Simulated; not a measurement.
fluorite-structured RaI2

Method: PBE, scalar-relativistic; no spin polarisation; PAW, 600 eV, Γ-centred 8×8×8 mesh, 0.05 eV Gaussian smearing; PAW files: the program's generated set soft_2.

```
CELL_PARAMETERS angstrom
0.00000 4.25908 4.25908
4.25908 0.00000 4.25908
4.25908 4.25908 0.00000
ATOMIC_POSITIONS crystal
Ra 0.00000 0.00000 0.00000
I 0.25000 0.25000 0.25000
I 0.75000 0.75000 0.75000
```

This is a trial structure made by placing the elements on a prototype's sites, so it needn't be the stable form.

Elastic constants come from the stress of slightly strained cells with relaxed atoms, in GPa, Voigt order xx, yy, zz, yz, xz, xy in the Cartesian frame of the vectors above.

```
32.35 10.67 10.67  0.00  0.00  0.00
10.67 32.35 10.67  0.00  0.00  0.00
10.67 10.67 32.35  0.00  0.00  0.00
 0.00  0.00  0.00  4.48  0.00  0.00
 0.00  0.00  0.00  0.00  4.48  0.00
 0.00  0.00  0.00  0.00  0.00  4.48
```

Question: Work out the Voigt, Reuss and Hill moduli.

Answer: Voigt: K = (C11 + C22 + C33 + 2(C12 + C13 + C23))/9 = 17.9 GPa, G = (C11 + C22 + C33 − C12 − C13 − C23 + 3(C44 + C55 + C66))/15 = 7.0 GPa. Reuss, from the compliances S = C⁻¹: K = 17.9 GPa, G = 5.9 GPa. Hill means: K = 17.9 GPa, G = 6.4 GPa.

Question: And Young's modulus, Poisson's ratio, Pugh's ratio and the anisotropy?

Answer: E = 9KG/(3K + G) = 17.2 GPa, ν = (3K − 2G)/(6K + 2G) = 0.34, K/G = 2.78 (over the 1.75 that Pugh's rule, made for metals, takes as the line between brittle and ductile), universal anisotropy index 5G_V/G_R + K_V/K_R − 6 = 1.00. The eigenvalues of C are 4.5, 4.5, 4.5, 22, 22, 54 GPa, all positive.

Question: What sound velocities and Debye temperature follow for a polycrystal?

Answer: With a density of 5.156 g/cm³ (mean mass 159.9 u, 51.51 Å³/atom), K = 17.90 and G = 6.44 GPa from the unrounded constants, v_l = √((K + 4G/3)/ρ) = 2270 m/s and v_t = √(G/ρ) = 1120 m/s. The mean [(1/v_l³ + 2/v_t³)/3]^(−1/3) is 1250 m/s, and θ_D = (ħ/k_B)(6π²/V)^(1/3) v_m ≈ 100 K, with V the volume an atom. This is the low-temperature, elastic estimate.

For a cubic crystal three numbers say it all: C11 = 32.3, C12 = 10.7, C44 = 4.5 GPa. K = (C11 + 2C12)/3 = 17.9 GPa. The two shear moduli are C44 and C′ = (C11 − C12)/2 = 10.8 GPa, so Zener's ratio C44/C′ is 0.41: the crystal is stiffest along ⟨100⟩ and softest along ⟨111⟩. The Cauchy pressure C12 − C44 is 6.2 GPa; pair forces would make it zero if every atom sat on a centre of inversion, which isn't so here, so internal relaxation also enters.

The equation of state, an independent route, gives B0 = 17.9 GPa, against 17.9 GPa here.

No spin–orbit coupling, a notable omission for heavy elements.

Wall time of the runs with 3 atoms in the input, where recorded: PBE single point (8 runs), 17 to 57 s each; PBE elastic-constant run, 5.7 min. They ran on 2 threads (processor not recorded). This isn't a like-for-like benchmark. The program was a development build.
